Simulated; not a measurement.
Level of theory: DFT, PBEsol, scalar-relativistic, no spin polarisation; plane waves to 420 eV with PAW datasets, Γ-centred 10×10×6 mesh, 0.05 eV Gaussian smearing; PAW files: the program's generated set soft_2.

A crystal of composition XMg, relaxed at this level of theory, gives this pattern between 10° and 80°.

Cu Kα1 powder pattern (kinematic, no thermal factors).
2θ (°) (relative intensity): 17.69 (66), 26.98 (49), 32.45 (100), 35.82 (19), 38.53 (32), 42.70 (30), 45.42 (26), 53.62 (25), 54.95 (4), 55.63 (11), 58.85 (12), 62.26 (16), 62.89 (10), 65.90 (28), 67.95 (13), 69.11 (8), 74.54 (13), 75.92 (2)

Question: Which lattice and cell does the pattern come from?

Answer: Tetragonal, space group P4/mmm (No. 123), a = 3.302 Å, b = 3.302 Å, c = 5.009 Å, α = 90.00°, β = 90.00°, γ = 90.00°. The line positions fix the lattice at most, not the space group, and lines under 1 % of the strongest aren't listed; this is the group of the computed cell.

A compound XMg has these computed properties.

- Band gap: zero (metallic)
- Density of states at the Fermi level: 0.60 states/(eV·atom)
- f electrons (orthogonalised atomic orbitals): X 0.46
- Formation energy from the elements (0 K, uncorrected): 0.12 eV/atom (unstable against the elements)
- Bulk modulus (Birch–Murnaghan): 52 GPa
- Pressure derivative B0′: 3.2

Sites: X on 1a, Mg on 1d.

Question: Which element is X?
A. Th
B. Ac
C. Ra
D. Pa

Answer: A. X is Th, so the compound is ThMg.

The structure was built from a prototype; whether the compound forms in it isn't claimed.

These numbers lack spin–orbit coupling.

Wall times with 2 atoms in the input, where recorded: PBEsol fixed-volume relaxation (4 runs), 4.2 to 5.1 s each; PBEsol single point, 5.3 s. They ran on 4 threads (processor not recorded). This isn't a like-for-like benchmark. The program was a development build.
